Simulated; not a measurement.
AlGaN2 in space group P3m1 (No. 156; Al on 1a, Ga on 1c, N on 1c, N on 1a) at seven volumes, the unnamed program at the r²SCAN level (PAW), shape and atoms relaxed at each. One row is withheld.

```csv
V (Å³/atom),P (GPa),gap on the k-mesh (eV)
9.915,?,?
10.242,14.34,3.87
10.568,6.63,3.63
10.895,0.00,3.39
11.222,-5.69,3.17
11.549,-10.57,2.95
11.876,-14.75,2.74
```

Q: Fit the shown pressures and predict the withheld one.

A: P = (3/2)B₀(x^(7/2) − x^(5/2))[1 + (3/4)(B′ − 4)(x − 1)] with x = (V₀/V)^(2/3). Least squares on the six rows gives V₀ = 10.895 Å³/atom, B₀ = 204 GPa, B′ = 4.12. At V = 9.915, x = 1.0649 and P = 23.36 GPa. The run itself gave 23.32 GPa.

Q: Do the same for the gap.

A: A parabola in y = ln(V/V₀) gives E_g = 3.39 + (-7.7)y + (1)y² eV; at y = -0.0943 that is 4.12 eV. The run gave 4.12 eV.

The first step of the workflow began from a Materials Project structure, measured or hypothetical; the Crystallography Open Database copy checked does not list it. With Al and Ga taken as one species the cell has the higher symmetry P6_3mc, so it may be an ordered model of a mixed-site phase. Whether it is the stable phase at ambient conditions was not checked. The r²SCAN relaxation kept the symmetry of its start; whether a distortion lowers the energy is not shown. Spin–orbit coupling is left out wherever it is not named.

Potentials: the later of the program's two PAW sets.
